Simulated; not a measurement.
An ordered 8-atom cell of AlInSb2 on the zincblende lattice (I-42d): a relaxation of cell and atoms (r2SCAN). It starts from the PBE minimum.

```yaml
crystal:
  lattice:
    - [-3.2128231546, 3.2128231546, 6.4070363526]
    - [3.2128231546, -3.2128231546, 6.4070363526]
    - [3.2128231546, 3.2128231546, -6.4070363526]
  atoms:
    - { symbol: Al, position: [0.0, 0.0, 0.0] }
    - { symbol: Sb, position: [0.375, 0.3529448249, 0.4779448249] }
    - { symbol: Al, position: [0.75, 0.25, 0.5] }
    - { symbol: Sb, position: [0.1029448249, 0.625, -0.0220551751] }
    - { symbol: In, position: [0.5, 0.5, 0.0] }
    - { symbol: Sb, position: [0.875, 0.8970551751, 0.5220551751] }
    - { symbol: In, position: [0.25, 0.75, 0.5] }
    - { symbol: Sb, position: [0.6470551751, 0.125, 0.0220551751] }
kpoints:
  mp_grid: { grid: [6, 6, 6] }
hamiltonian:
  xc: r2scan
scf:
  occupations: { method: fermi_dirac, width: 0.02 }
relax:
  f_tol: 0.005
  cell: {}
```

The trajectory has 5 recorded frames, each with positions in Å and forces in eV/Å. The last, and any step after a large change of cell, is solved on a basis re-selected at its cell; pressure is positive in compression.

Step 1: energy 0.0 meV/atom from step 1, largest force component 0.050 eV/Å, pressure -1.35 GPa
```xyz
8
Lattice="-3.2128 3.2128 6.4070 3.2128 -3.2128 6.4070 3.2128 3.2128 -6.4070" Properties=species:S:1:pos:R:3:forces:R:3 pbc="T T T"
Al    0.0000    0.0000    0.0000    0.0000    0.0000    0.0000
Sb    1.4647    1.6064    1.6018    0.0498    0.0000    0.0000
Al    0.0000    3.2128    3.2035    0.0000    0.0000    0.0000
Sb    1.6064   -1.7481    4.8053    0.0000    0.0498    0.0000
In    0.0000    0.0000    6.4070    0.0000    0.0000    0.0000
Sb    1.7481    1.6064    8.0088   -0.0498    0.0000    0.0000
In    3.2128    0.0000    3.2035    0.0000    0.0000    0.0000
Sb   -1.6064    1.7481    4.8053    0.0000   -0.0498    0.0000
```

Problem. How does the relaxation go on, and where does it end?

Solution.
Step 2: energy -1.1 meV/atom from step 1, largest force component 0.117 eV/Å, pressure +1.24 GPa
```xyz
8
Lattice="-3.1573 3.1573 6.2961 3.1573 -3.1573 6.2961 3.1573 3.1573 -6.2961" Properties=species:S:1:pos:R:3:forces:R:3 pbc="T T T"
Al    0.0000    0.0000    0.0000    0.0000    0.0000    0.0000
Sb    1.4579    1.5786    1.5740   -0.1168    0.0000    0.0000
Al    0.0000    3.1573    3.1481    0.0000    0.0000    0.0000
Sb    1.5786   -1.6994    4.7221    0.0000   -0.1168    0.0000
In    0.0000    0.0000    6.2961    0.0000    0.0000    0.0000
Sb    1.6994    1.5786    7.8702    0.1168    0.0000    0.0000
In    3.1573    0.0000    3.1481    0.0000    0.0000    0.0000
Sb   -1.5786    1.6994    4.7221    0.0000    0.1168    0.0000
```

Step 3: energy -4.2 meV/atom from step 1, largest force component 0.011 eV/Å, pressure -0.06 GPa
```xyz
8
Lattice="-3.1829 3.1829 6.3492 3.1829 -3.1829 6.3492 3.1829 3.1829 -6.3492" Properties=species:S:1:pos:R:3:forces:R:3 pbc="T T T"
Al    0.0000    0.0000    0.0000    0.0000    0.0000    0.0000
Sb    1.4554    1.5914    1.5873    0.0109    0.0000    0.0000
Al    0.0000    3.1829    3.1746    0.0000    0.0000    0.0000
Sb    1.5914   -1.7275    4.7619    0.0000    0.0109    0.0000
In    0.0000    0.0000    6.3492    0.0000    0.0000    0.0000
Sb    1.7275    1.5914    7.9365   -0.0109    0.0000    0.0000
In    3.1829    0.0000    3.1746    0.0000    0.0000    0.0000
Sb   -1.5914    1.7275    4.7619    0.0000   -0.0109    0.0000
```

Step 4: energy -4.2 meV/atom from step 1, largest force component 0.000 eV/Å, pressure 0.00 GPa
```xyz
8
Lattice="-3.1819 3.1819 6.3462 3.1819 -3.1819 6.3462 3.1819 3.1819 -6.3462" Properties=species:S:1:pos:R:3:forces:R:3 pbc="T T T"
Al    0.0000    0.0000    0.0000    0.0000    0.0000    0.0000
Sb    1.4564    1.5910    1.5866   -0.0003    0.0000    0.0000
Al    0.0000    3.1819    3.1731    0.0000    0.0000    0.0000
Sb    1.5910   -1.7255    4.7597    0.0000   -0.0003    0.0000
In    0.0000    0.0000    6.3462    0.0000    0.0000    0.0000
Sb    1.7255    1.5910    7.9328    0.0003    0.0000    0.0000
In    3.1819    0.0000    3.1731    0.0000    0.0000    0.0000
Sb   -1.5910    1.7256    4.7597    0.0000    0.0003    0.0000
```

Step 5: energy -4.2 meV/atom from step 1, largest force component 0.000 eV/Å, pressure -0.01 GPa
```xyz
8
Lattice="-3.1819 3.1819 6.3462 3.1819 -3.1819 6.3462 3.1819 3.1819 -6.3462" Properties=species:S:1:pos:R:3:forces:R:3 pbc="T T T"
Al    0.0000    0.0000    0.0000    0.0000    0.0000    0.0000
Sb    1.4564    1.5910    1.5866   -0.0003    0.0000    0.0000
Al    0.0000    3.1819    3.1731    0.0000    0.0000    0.0000
Sb    1.5910   -1.7255    4.7597    0.0000   -0.0003    0.0000
In    0.0000    0.0000    6.3462    0.0000    0.0000    0.0000
Sb    1.7255    1.5910    7.9328    0.0003    0.0000    0.0000
In    3.1819    0.0000    3.1731    0.0000    0.0000    0.0000
Sb   -1.5910    1.7256    4.7597    0.0000    0.0003    0.0000
```

The walk took 4 steps and changed the volume by -2.8 %. The last SCF, on a fresh basis, lies 4.2 meV an atom below the first. At the end: the symmetry is I-42d (No. 122, tetragonal); a = 6.364 Å, c = 12.692 Å in the conventional setting, 32.13 Å³ an atom. Al is surrounded by 4 Sb at 2.68 Å; Sb is surrounded by 2 Al at 2.68 Å and 2 In at 2.83 Å; In is surrounded by 4 Sb at 2.83 Å.

Run as `dft run input.yaml --threads 2 --pin off --max-ram 18432MiB --backend cpu --events-out ev --progress --plain --runs-dir out`. It took 110 s on 2 threads of AMD EPYC 7R13 Processor (Zen 3) (shared host); peak host memory 1.7 GiB.

These are computed values for a spin-unpolarised cell that may be hypothetical; none is a measurement.
